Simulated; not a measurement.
Input file for the program:

Input:
```yaml
crystal:
  lattice:
    - [4.3783474584, 0.0, 0.0]
    - [0.0, 4.3783474584, 0.0]
    - [0.0, 0.0, 8.9834816645]
  atoms:
    - { symbol: Sr, position: [0.0, 0.5, 0.6668358572] }
    - { symbol: Sr, position: [0.5, 0.0, 0.3331641428] }
    - { symbol: Sn, position: [0.5, 0.0, 0.9479947106] }
    - { symbol: Sn, position: [0.0, 0.5, 0.0520052894] }
    - { symbol: P, position: [0.0, 0.5, 0.3256855288] }
    - { symbol: P, position: [0.5, 0.0, 0.6743144712] }
kpoints:
  mp_grid: { grid: [9, 9, 5] }
hamiltonian:
  xc: r2scan
  pseudopotentials: { kind: paw }
scf:
  occupations: { method: gaussian, width: 0.05 }
relax:
  f_tol: 0.01
  max_steps: 60
  cell: { stress_tol: 0.008 }
output: { eigenvalues: true }
```

Output (shortened):

```
Pseudopotential: Sr, paw, valence charge 10
Pseudopotential: Sn, paw, valence charge 14
Pseudopotential: P, paw, valence charge 5
Functional definition: r2SCAN
Crystal: 6 atoms, lattice volume = 172.213 Å³
Basis set: ecut = 500 eV, 4329 PW (Γ), exchange–correlation on 128×128×288 points (64 copies of the dense FFT grid, shifted against one another)
Bands: 35, of which v1, the nominal top of the filled ones, is band 29 counted from 1 (28 counted from 0)
Symmetry: 16 space group operations
Space group: P4/nmm (ITA 129), of the structure as read, at distance tolerance 5.6e-5 Å
k-points: 45 of 405
SCF 1 converged in 8 iterations: F = -20711.104514 eV  dr2 = 4.73e-9
relax step   1: F+E_penalty+E_count = -20711.10451367 eV  Δ(F+E_penalty+E_count) = +0.000e0 eV  max|allowed force component| = 5.265e-3 eV/Å  Δτ_max = 0.0000 Å  P = -0.005 GPa  Ω = 172.213 Å³  (8 SCF iters, dr2 threshold 1.00e-7 eV, accepted)
Crystal: 6 atoms, lattice volume = 172.118 Å³
SCF 2 converged in 7 iterations: F = -20711.104523 eV  dr2 = 6.69e-10
relax step   2: F+E_penalty+E_count = -20711.10452276 eV  Δ(F+E_penalty+E_count) = -9.098e-6 eV  max|allowed force component| = 7.838e-3 eV/Å  Δτ_max = 0.0031 Å  P = +0.020 GPa  Ω = 172.118 Å³  energy of the carried Pulay correction = +6.436e-6 eV  (7 SCF …
Crystal: 6 atoms, lattice volume = 172.221 Å³
SCF 3 converged in 7 iterations: F = -20711.104517 eV  dr2 = 3.50e-10
relax step   3: F+E_penalty+E_count = -20711.10451676 eV  Δ(F+E_penalty+E_count) = +6.003e-6 eV  max|allowed force component| = 1.210e-2 eV/Å  Δτ_max = 0.0032 Å  P = -0.004 GPa  Ω = 172.221 Å³  energy of the carried Pulay correction = -7.474e-7 eV  (7 SCF …
Crystal: 6 atoms, lattice volume = 172.190 Å³
SCF 4 converged in 6 iterations: F = -20711.104551 eV  dr2 = 2.72e-9
relax step   4: F+E_penalty+E_count = -20711.10455124 eV  Δ(F+E_penalty+E_count) = -3.448e-5 eV  max|allowed force component| = 1.807e-3 eV/Å  Δτ_max = 0.0013 Å  P =  0.000 GPa  Ω = 172.190 Å³  energy of the carried Pulay correction = +1.476e-6 eV  (6 SCF …
Crystal: 6 atoms, lattice volume = 172.190 Å³
SCF 5 converged in 8 iterations: F = -20711.104548 eV  dr2 = 1.35e-12
relax step   5: F+E_penalty+E_count = -20711.10454831 eV  Δ(F+E_penalty+E_count) = +2.925e-6 eV  max|allowed force component| = 1.729e-3 eV/Å  Δτ_max = 0.0000 Å  P =  0.000 GPa  Ω = 172.190 Å³  stress off target by 5.14e-3 GPa  SCF on the basis re-selected at …
SCF converged after 8 iterations
Stability not checked: this state was not tested for a lower state beside it, because too few of the mixer's solves of this state at the end of the SCF gave a …
Free energy (F): -20711.104548 eV
Harris-Foulkes:  -20711.104548 eV  (|F-HF|=3.64e-12)
Internal energy: -20711.102830 eV  (E = F + TS)
E sigma→0 (E₀):  -20711.103689 eV
Entropy (-TS):   -0.001719 eV (-0.286 meV/atom)
Fermi energy:    7.814260 eV
--- Per-component energies (eV) ---
  E_band       = -445.275177
  E_kinetic    = 1003.571480
  E_local      = -3937.018596  (includes V_loc(G=0)·N_el)
  E_nonlocal   = 404.000454
  E_hartree    = 1784.601541
  E_xc         = -1193.444047
  E_vxc        = -694.192063  (∫ρ·V_xc dr)
  E_paw        = -14902.657970  (= ΣΔE_a)
  E_vpaw       = -828.533028  (= ΣTr[D̂ρ^β])
  E_aug_tail   = -0.000001  (compensation charges beyond the density's cutoff)
  E_vtau       = 37.693556  (kinetic-family band-sum trace: ∫τ·v_τ [+ j·A + Jᵃ·Aᵃ] dr)
  E_ewald      = -3871.152572
  E_core_change = 0.996882  (= ΣΔE_core)
  E_smearing   = -0.001719  (= −TS)
  E_closure    = 0.000000  (closes the sum)
  Σ components = -20711.104548   (vs F -20711.104548, Δ=0.00e0)
--- Forces (eV/Å), atoms counted from 1 ---
  atom   1  Sr     0.00000000     0.00000000     0.00172861
  atom   2  Sr     0.00000000     0.00000000    -0.00172861
  atom   3  Sn     0.00000000     0.00000000     0.00073108
  atom   4  Sn     0.00000000     0.00000000    -0.00073108
  atom   5  P      0.00000000     0.00000000     0.00077695
  atom   6  P      0.00000000     0.00000000    -0.00077695
  max |Σ_I F_I| component: 4.34e-19 eV/Å
--- Stress (GPa, compression-positive) ---
       -0.002828       0.000000       0.000000
        0.000000      -0.002828       0.000000
        0.000000       0.000000       0.005137
  P = ⅓ Tr σ = -0.0002 GPa (-0.002 kbar)
--- Band table (eV; the first three rows and the last of 45) ---
  k-point 0: bands = ["-28.4316", "-28.4216", "-14.5450", "-14.4736", "-14.4197", "-14.3830", "-14.3396", "-14.3396", "-14.3394", "-14.3394", "-14.3354", "-14.2670", "-10.0361", "-9.9355", "-9.7988", "-9.7988", "-9.7547", "-9.7547", "-3.3555", "-2.5096", …
  k-point 1: bands = ["-28.4316", "-28.4216", "-14.5450", "-14.4736", "-14.4197", "-14.3831", "-14.3396", "-14.3396", "-14.3394", "-14.3394", "-14.3354", "-14.2670", "-10.0341", "-9.9375", "-9.7985", "-9.7985", "-9.7549", "-9.7549", "-3.3095", "-2.5757", …
  k-point 2: bands = ["-28.4316", "-28.4216", "-14.5450", "-14.4736", "-14.4198", "-14.3832", "-14.3396", "-14.3396", "-14.3394", "-14.3394", "-14.3354", "-14.2670", "-10.0306", "-9.9408", "-9.7980", "-9.7980", "-9.7554", "-9.7554", "-3.2128", "-2.7037", …
  k-point 44: bands = ["-28.4188", "-28.4185", "-14.4602", "-14.4582", "-14.3911", "-14.3869", "-14.3714", "-14.3538", "-14.3431", "-14.3412", "-14.3392", "-14.3271", "-9.9674", "-9.9634", "-9.8973", "-9.8950", "-9.8354", "-9.8339", "-2.4234", "-2.4097", …
--- Relaxed structure (4 steps of the walk, 4 accepted, 1 SCFs on fresh bases) ---
  F+E_penalty+E_count = -20711.10454831 eV   max|allowed force component| = 1.729e-3 eV/Å   (the final SCF, on the basis selected at the relaxed cell)
  cell:  # Å, volume = 172.1898 Å³
    - [4.376857688013737, 0.0, 0.0]
    - [0.0, 4.376857688013737, 0.0]
    - [0.0, 0.0, 8.988402819852077]
  atoms:
    - { symbol: Sr, position: [0.0, 0.5, 0.666688790762782] }
    - { symbol: Sr, position: [0.5, 4.276423536147513e-50, 0.33331120923721824] }
    - { symbol: Sn, position: [0.5, -8.552847072295026e-50, 0.9480920927951223] }
    - { symbol: Sn, position: [0.0, 0.5, 0.05190790720487757] }
    - { symbol: P, position: [0.0, 0.5, 0.3255186006743399] }
    - { symbol: P, position: [0.5, 0.0, 0.6744813993256602] }
```

Cost: about 4 core-minutes (a rough figure) on shared cores.

The workflow started from a Materials Project entry (that database holds measured and hypothetical structures alike); the Crystallography Open Database copy checked does not list it. Whether it is the stable phase at ambient conditions was not checked. Symmetry was held in the r²SCAN relaxation; its stability against distortions is not shown here. Spin–orbit coupling is left out wherever it is not named.

Potentials: the later of the program's two PAW sets.

The program is a plane-wave DFT code.
